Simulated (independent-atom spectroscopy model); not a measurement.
## X-ray reflectivity of Ta / Si

Model calculation of the specular X-ray reflectivity by Parratt recursion with Névot-Croce roughness and Henke factors; no beam divergence or background; θ is the grazing angle of incidence, not 2θ. Photon energy 6930.3 eV; layers from the top.

| layer | density (g/cm³) | thickness (nm) | roughness of its top (nm) |
| --- | --- | --- | --- |
| Ta | 16.37 | 1.83 | 0.54 |
| Si | 2.33 | substrate | 0.55 |

```
θ (°)  log₁₀ R
  0.1    -0.02
 0.15    -0.04
  0.2    -0.05
 0.25    -0.10
  0.3    -0.39
 0.35    -0.56
  0.4    -0.69
 0.45    -0.81
  0.5    -0.92
 0.55    -1.02
  0.6    -1.11
 0.65    -1.20
  0.7    -1.29
 0.75    -1.37
  0.8    -1.46
 0.85    -1.54
  0.9    -1.62
 0.95    -1.70
    1    -1.78
 1.05    -1.86
  1.1    -1.95
 1.15    -2.03
  1.2    -2.11
 1.25    -2.19
  1.3    -2.28
 1.35    -2.36
  1.4    -2.45
 1.45    -2.54
  1.5    -2.63
 1.55    -2.72
  1.6    -2.81
 1.65    -2.90
  1.7    -3.00
 1.75    -3.10
  1.8    -3.20
 1.85    -3.31
  1.9    -3.41
 1.95    -3.53
    2    -3.64
 2.05    -3.76
  2.1    -3.88
 2.15    -4.00
  2.2    -4.13
 2.25    -4.27
  2.3    -4.41
 2.35    -4.56
  2.4    -4.72
 2.45    -4.89
  2.5    -5.06
 2.55    -5.25
  2.6    -5.46
 2.65    -5.68
  2.7    -5.92
 2.75    -6.18
  2.8    -6.44
 2.85    -6.63
  2.9    -6.70
 2.95    -6.66
    3    -6.57
 3.05    -6.49
```

The reflectivity stays below one half from 0.3° on. Away from its ends the grid shows 1 minimum deeper than 0.02 in log₁₀ R, and log₁₀ R is -6.5 at 3.05°.
